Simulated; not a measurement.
Mo$_{2}$H$_{2}$NO$_{2}$:
```xyz
7
Lattice="2.8276 0.0000 0.0000 -1.4138 2.4488 0.0000 0.0000 0.0000 42.0000" Properties=species:S:1:pos:R:3 pbc="T T F"
H      0.0000     1.6325    17.1378
O      0.0000     1.6325    18.1167
Mo     1.4138     0.8163    19.5508
N      0.0000     0.0000    21.0000
Mo     0.0000     1.6325    22.4492
O      1.4138     0.8163    23.8833
H      1.4138     0.8163    24.8622
```
The layer is periodic in x and y and isolated along z.

Relaxed with PBE. Special points in fractions of this cell's reciprocal vectors: Γ (0.000, 0.000, 0.000); M (0.500, 0.000, 0.000); K (0.333, 0.333, 0.000).

**Question.** List the band energies nearest the Fermi level at these points for plane-wave PAW PBE with spin–orbit coupling.

**Answer.** In eV from the Fermi level; about four levels below and three above (degenerate sets whole), none deeper than 8.9 eV; points with the same levels are listed once.

| k | below | above |
|---|---|---|
| Γ | -0.13 -0.13 -0.09 -0.09 | 0.87 0.87 0.95 0.95 |
| M | -3.93 -3.93 -2.51 -2.51 | 1.42 1.42 1.61 1.61 |
| K | -0.40 -0.40 -0.13 -0.13 | 1.02 1.02 1.04 1.04 |

Space group P-3m1 (M2XT2 MXene (fcc sites)-type). The layer was typed in or built on a layer type; whether it exists free-standing was not checked. The cell was relaxed with PBE under the symmetry of its start; whether a distortion lowers the energy is not shown. The workflow began spin-polarised and lost its moments. No Hubbard U is applied.

Potentials: the later of the program's two PAW sets.
